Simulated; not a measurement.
Unnamed-code input:

Unnamed-code input:
```yaml
crystal:
  lattice:
    - [0.0, 3.29235, 3.29235]
    - [3.29235, 0.0, 3.29235]
    - [3.29235, 3.29235, 0.0]
  atoms:
    - { symbol: K, position: [0.0, 0.0, 0.0] }
    - { symbol: Br, position: [0.5, 0.5, 0.5] }
kpoints:
  mp_grid: { grid: [6, 6, 6] }
basis: { xc_grid: 2 }
hamiltonian:
  xc: pbesol
  pseudopotentials: { kind: paw }
scf:
  occupations: { method: gaussian, width: 0.05 }
relax:
  f_tol: 0.02
  max_steps: 150
  cell: {}
output: { eigenvalues: true }
```

Output (shortened):

```
Relaxation: its limit of steps is 150 (relax.max_steps)
Pseudopotentials: kind: paw
Pseudopotential: K, paw, valence charge 9
Pseudopotential: Br, paw, valence charge 7
Functional definition: PBEsol
Crystal: 2 atoms, lattice volume = 71.375 Å³
Basis set: ecut = 420 eV, 1411 PW (Γ), exchange–correlation on 64×64×64 points (8 copies of the dense FFT grid, shifted against one another)
Bands: 12, of which v1, the nominal top of the filled ones, is band 8 counted from 1 (7 counted from 0)
Symmetry: 48 space group operations
Space group: Fm-3m (ITA 225), of the structure as read, at distance tolerance 4.1e-5 Å
k-points: 16 of 216
PAW frozen core: K, regenerated for the run's functional, and the local potential with it
PAW frozen core: Br, regenerated for the run's functional, and the local potential with it
Initial wavefunctions: pseudopotential atomic-orbital guess
Eigensolver: davidson
Functional: x = pbesol(κ = 0.804, μ = 0.12345679012345678), c = pbesol(β = 0.046)
SCF iter   1: F=—  HF=-4255.984500 eV  |F-HF|=—  |Δ(HF+E_count)|=         —  Δρ=1.98e-3  dr2=2.80e-3  ethr=1.77e-3  ⟨swp⟩=6.4  Hψ=1281  notcnv=0
all-band conjugate gradients solve this SCF's bands
preconditioner: auto → none
SCF iter   2: F=—  HF=-4255.983401 eV  |F-HF|=—  |Δ(HF+E_count)|=   1.10e-3  Δρ=7.72e-4  dr2=2.67e-4  ethr=1.75e-5  ⟨swp⟩=2.4  Hψ=470  notcnv=0
SCF iter   3: F=—  HF=-4255.983395 eV  |F-HF|=—  |Δ(HF+E_count)|=   6.39e-6  Δρ=2.09e-4  dr2=1.39e-5  ethr=1.67e-6  ⟨swp⟩=2.4  Hψ=299  notcnv=0
SCF iter   4: F=—  HF=-4255.983397 eV  |F-HF|=—  |Δ(HF+E_count)|=   2.32e-6  Δρ=6.24e-5  dr2=5.19e-6  ethr=8.72e-8  ⟨swp⟩=2.0  Hψ=304  notcnv=0
iter 5 did not close the SCF: its close was put off for the readings that it lacked (scf_convergence_deferred on its scf_iter line)
SCF iter   5: F=-4255.983395 eV  HF=-4255.983395 eV  |F-HF|=2.59e-8  |Δ(HF+E_count)|=   1.74e-6  Δρ=7.93e-6  dr2=6.36e-8  ethr=3.24e-8  ⟨swp⟩=2.0  Hψ=244  notcnv=0
SCF iter   6: F=-4255.983395 eV  HF=-4255.983395 eV  |F-HF|=6.05e-9  |Δ(HF+E_count)|=   2.66e-9  Δρ=2.61e-6  dr2=7.54e-9  ethr=3.97e-10  ⟨swp⟩=3.1  Hψ=760  notcnv=0
SCF 1 converged in 6 iterations: F = -4255.983395 eV  dr2 = 7.54e-9
relax step   1: F+E_penalty+E_count = -4255.98339547 eV  Δ(F+E_penalty+E_count) = +0.000e0 eV  max|allowed force component| = 0.0 eV/Å  Δτ_max = 0.0000 Å  P = -0.232 GPa  Ω = 71.375 Å³  (6 SCF iters, dr2 threshold 1.00e-7 eV, accepted)
density extrapolation: transplant  |δρ|_rms = 1.783e-2 e/Å³  SAD shift = 2.636e-3 e/Å³
Crystal: 2 atoms, lattice volume = 70.873 Å³
Initial density: handed on by an earlier stage of this run
Initial wavefunctions: those handed on with the density
iter 1 solved again at ethr=2.15e-7 eV; its pass at ethr=3.10e-3 eV (dr2=3.45e-5 eV) is discarded
SCF iter   1: F=—  HF=-4255.984005 eV  |F-HF|=—  |Δ(HF+E_count)|=         —  Δρ=1.45e-4  dr2=4.02e-5  ethr=2.15e-7  ⟨swp⟩=2.8  Hψ=1417  notcnv=0
preconditioner: auto → none
SCF iter   2: F=—  HF=-4255.983988 eV  |F-HF|=—  |Δ(HF+E_count)|=   1.69e-5  Δρ=6.83e-5  dr2=3.32e-6  ethr=2.15e-7  ⟨swp⟩=2.0  Hψ=287  notcnv=0
SCF iter   3: F=—  HF=-4255.983988 eV  |F-HF|=—  |Δ(HF+E_count)|=   4.46e-8  Δρ=2.76e-5  dr2=5.49e-7  ethr=2.08e-8  ⟨swp⟩=2.6  Hψ=313  notcnv=0
SCF iter   4: F=-4255.983988 eV  HF=-4255.983988 eV  |F-HF|=1.11e-8  |Δ(HF+E_count)|=   2.48e-7  Δρ=3.54e-6  dr2=1.40e-8  ethr=8.38e-10  ⟨swp⟩=6.2  Hψ=977  notcnv=0
SCF 2 converged in 4 iterations: F = -4255.983988 eV  dr2 = 1.40e-8
relax step   2: F+E_penalty+E_count = -4255.98398801 eV  Δ(F+E_penalty+E_count) = -5.925e-4 eV  max|allowed force component| = 0.0 eV/Å  Δτ_max = 0.0000 Å  P = -0.130 GPa  Ω = 70.873 Å³  energy of the carried Pulay correction = +2.513e-5 eV  (4 SCF iters, dr2 threshold 1.34e-7 eV, accepted)
density extrapolation: transplant  |δρ|_rms = 1.789e-2 e/Å³  SAD shift = 3.333e-3 e/Å³
Crystal: 2 atoms, lattice volume = 70.245 Å³
Basis set: ecut = 420 eV, 1363 PW (Γ), exchange–correlation on 64×64×64 points (8 copies of the dense FFT grid, shifted against one another)
iter 1 solved again at ethr=3.40e-7 eV; its pass at ethr=3.10e-3 eV (dr2=5.44e-5 eV) is discarded
SCF iter   1: F=—  HF=-4255.984290 eV  |F-HF|=—  |Δ(HF+E_count)|=         —  Δρ=1.83e-4  dr2=6.31e-5  ethr=3.40e-7  ⟨swp⟩=2.8  Hψ=1437  notcnv=0
preconditioner: auto → none
SCF iter   2: F=—  HF=-4255.984262 eV  |F-HF|=—  |Δ(HF+E_count)|=   2.70e-5  Δρ=8.61e-5  dr2=5.28e-6  ethr=3.40e-7  ⟨swp⟩=2.0  Hψ=288  notcnv=0
SCF iter   3: F=—  HF=-4255.984267 eV  |F-HF|=—  |Δ(HF+E_count)|=   4.56e-6  Δρ=3.50e-5  dr2=8.77e-7  ethr=3.30e-8  ⟨swp⟩=2.7  Hψ=315  notcnv=0
SCF iter   4: F=-4255.984268 eV  HF=-4255.984268 eV  |F-HF|=1.89e-8  |Δ(HF+E_count)|=   4.63e-7  Δρ=4.56e-6  dr2=2.31e-8  ethr=2.62e-10  ⟨swp⟩=3.1  Hψ=829  notcnv=0
SCF 3 converged in 4 iterations: F = -4255.984268 eV  dr2 = 2.31e-8
relax step   3: F+E_penalty+E_count = -4255.98426753 eV  Δ(F+E_penalty+E_count) = -2.795e-4 eV  max|allowed force component| = 0.0 eV/Å  Δτ_max = 0.0000 Å  P = +0.004 GPa  Ω = 70.245 Å³  energy of the carried Pulay correction = +5.678e-5 eV  (4 SCF iters, dr2 threshold 4.20e-8 eV, accepted)
Crystal: 2 atoms, lattice volume = 70.245 Å³
Initial wavefunctions: pseudopotential atomic-orbital guess (no wavefunctions were taken with the density)
iter 1 solved again at ethr=7.10e-7 eV; its pass at ethr=3.10e-3 eV (dr2=1.14e-4 eV) is discarded
SCF iter   1: F=—  HF=-4255.984212 eV  |F-HF|=—  |Δ(HF+E_count)|=         —  Δρ=8.66e-6  dr2=3.18e-8  ethr=7.10e-7  ⟨swp⟩=3.1  Hψ=1814  notcnv=0
preconditioner: auto → none
SCF iter   2: F=—  HF=-4255.984211 eV  |F-HF|=—  |Δ(HF+E_count)|=   1.51e-6  Δρ=4.41e-6  dr2=4.32e-9  ethr=1.99e-10  ⟨swp⟩=2.9  Hψ=391  notcnv=0
SCF iter   3: F=—  HF=-4255.984211 eV  |F-HF|=—  |Δ(HF+E_count)|=   1.73e-8  Δρ=1.52e-6  dr2=8.67e-10  ethr=2.70e-11  ⟨swp⟩=2.1  Hψ=249  notcnv=0
SCF iter   4: F=-4255.984211 eV  HF=-4255.984211 eV  |F-HF|=4.55e-12  |Δ(HF+E_count)|=   3.06e-9  Δρ=2.10e-7  dr2=1.57e-11  ethr=1.00e-12  ⟨swp⟩=5.7  Hψ=1113  notcnv=0
SCF 4 converged in 4 iterations: F = -4255.984211 eV  dr2 = 1.57e-11
relax step   4: F+E_penalty+E_count = -4255.98421077 eV  Δ(F+E_penalty+E_count) = +5.676e-5 eV  max|allowed force component| = 0.0 eV/Å  Δτ_max = 0.0000 Å  P = +0.005 GPa  Ω = 70.245 Å³  stress off target by 4.57e-3 GPa  SCF on the basis re-selected at this cell (its energy is not comparable with the rows above)  (4 SCF iters)
basis re-selected at this cell: Δ(F+E_penalty+E_count) = +5.676e-5 eV, ΔP = +0.000 GPa vs the last step
the relaxation is at rest under the 48 symmetry operations that the run kept from its start: a minimum is not shown …
SCF converged after 4 iterations
Stability not checked (too_few_readings)
Free energy (F): -4255.984211 eV
Harris-Foulkes:  -4255.984211 eV  (|F-HF|=4.55e-12)
Internal energy: -4255.984211 eV  (E = F + TS)
E sigma→0 (E₀):  -4255.984211 eV
Fermi energy:    3.305485 eV
--- Per-component energies (eV) ---
  E_band       = -131.435618
  E_kinetic    = 388.080069
  E_local      = -829.568956  (includes V_loc(G=0)·N_el)
  E_nonlocal   = 84.052641
  E_hartree    = 267.716006
  E_xc         = -395.799312
  E_vxc        = -268.499830  (∫ρ·V_xc dr)
  E_paw        = -2964.543712  (= ΣΔE_a)
  E_vpaw       = -40.931494  (= ΣTr[D̂ρ^β])
  E_aug_tail   = -0.000004  (compensation charges beyond the density's cutoff)
  E_ewald      = -806.121098
  E_core_change = 0.200155  (= ΣΔE_core)
  E_smearing   =  0.000000  (= −TS)
  E_closure    = 0.000000  (closes the sum)
  Σ components = -4255.984211   (vs F -4255.984211, Δ=0.00e0)
  [band-id]    e_kinetic+e_local+e_nonlocal+2·e_hartree+e_vxc+e_vpaw+e_augmentation_tail = -131.435562   (vs E_band -131.435618, Δ=5.64e-5)
--- Forces (eV/Å), atoms counted from 1 ---
  atom   1  K      0.00000000     0.00000000     0.00000000
  atom   2  Br     0.00000000     0.00000000     0.00000000
  max |Σ_I F_I| component: 0.0 eV/Å
--- Stress (GPa, compression-positive) ---
        0.004572       0.000000       0.000000
        0.000000       0.004572       0.000000
        0.000000       0.000000       0.004572
  P = ⅓ Tr σ = 0.0046 GPa (0.046 kbar)
  The stress holds the Pulay correction. Without it, at fixed plane waves, as pw.x and ABINIT print it: P = -0.0036 GPa
  The stress includes an estimate of the error left by incomplete SCF convergence (largest component -0.0001 GPa).
--- Band table (eV; the first three rows and the last of 16) ---
  k-point 0: bands = ["-26.4252", "-11.2016", "-9.9725", "-9.9725", "-9.9725", "1.1362", "1.1362", "1.1362", "5.4742", "8.6691", "8.6691", "8.6691"]
  k-point 1: bands = ["-26.4235", "-11.2488", "-9.9741", "-9.9741", "-9.9066", "0.7431", "1.0400", "1.0400", "6.1536", "8.5150", "9.0022", "9.0022"]
  k-point 2: bands = ["-26.4202", "-11.3317", "-9.9771", "-9.9771", "-9.7854", "0.1354", "0.8602", "0.8602", "7.2544", "8.7995", "9.8913", "9.8913"]
  k-point 15: bands = ["-26.4166", "-11.1680", "-10.0607", "-10.0293", "-9.9120", "0.3904", "0.6286", "0.6632", "7.6147", "9.0545", "9.3689", "10.3844"]
  band table: 12 of 12 bands, residual norms ≤ 1.0e-3 eV
--- Relaxed structure (3 steps of the walk, 3 accepted, 1 SCFs on fresh bases) ---
  F+E_penalty+E_count = -4255.98421077 eV   max|allowed force component| = 0.0 eV/Å   (the final SCF, on the basis selected at the relaxed cell)
to start a new deck from the relaxed geometry:
  cell:  # Å, volume = 70.2454 Å³
    - [0.0, 3.274884253737967, 3.274884253737967]
    - [3.274884253737967, 0.0, 3.274884253737967]
    - [3.274884253737967, 3.274884253737967, 0.0]
  atoms:
    - { symbol: K, position: [0.0, 0.0, 0.0] }
    - { symbol: Br, position: [0.5, 0.5, 0.5] }
```

Cost: around 4 core-seconds (rough) on shared cores.

The PBEsol relaxation kept the symmetry of its start. Spin–orbit coupling is left out wherever it is not named.

Potentials: the later of the program's two PAW sets.

The unnamed code is a plane-wave DFT program.
